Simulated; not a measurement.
GaN (wurtzite, P6_3mc) under volume change, DFT-r²SCAN with PAW potentials, shape and atoms relaxed at each volume.

| V (Å³/atom) | E − E(relaxed) (meV/atom) | P (GPa) | gap on the k-mesh (eV) |
|---|---|---|---|
| 10.349 | 66.6 | 22.64 | 3.01 |
| 10.690 | 28.0 | 13.87 | 2.78 |
| 11.032 | ___ | ___ | ___ |
| 11.373 | 0.0 | 0.01 | 2.35 |
| 11.714 | ___ | ___ | ___ |
| 12.055 | 22.6 | -10.07 | 1.94 |
| 12.396 | 48.3 | -14.02 | 1.75 |

Task: What belongs in the gaps?

Result: 
- 11.714, E − E(relaxed) (meV/atom): 5.9
- 11.714, P (GPa): -5.44
- 11.714, gap on the k-mesh (eV): 2.14
- 11.032, E − E(relaxed) (meV/atom): 6.6
- 11.032, P (GPa): 6.39
- 11.032, gap on the k-mesh (eV): 2.56

Task: What does a third-order Birch–Murnaghan fit give for V₀, B₀ and B′?

Result: V₀ = 11.37 Å³/atom, B₀ = 196 GPa, B′ = 4.3.

Task: How does the gap respond to pressure near equilibrium?

Result: dE_g/d ln V ≈ -7.0 eV, so dE_g/dP = −(dE_g/d ln V)/B₀ ≈ 36 meV/GPa (for the gap sampled on this mesh).

The cell was relaxed with r²SCAN under the symmetry of its start; phonons on a q-mesh show no instability. Spin–orbit coupling is left out wherever it is not named.

Potentials: the earlier of the program's two PAW sets. The files were generated under PBE; for other functionals the program regenerates the frozen cores, and for LDA and PBEsol the local potential too.
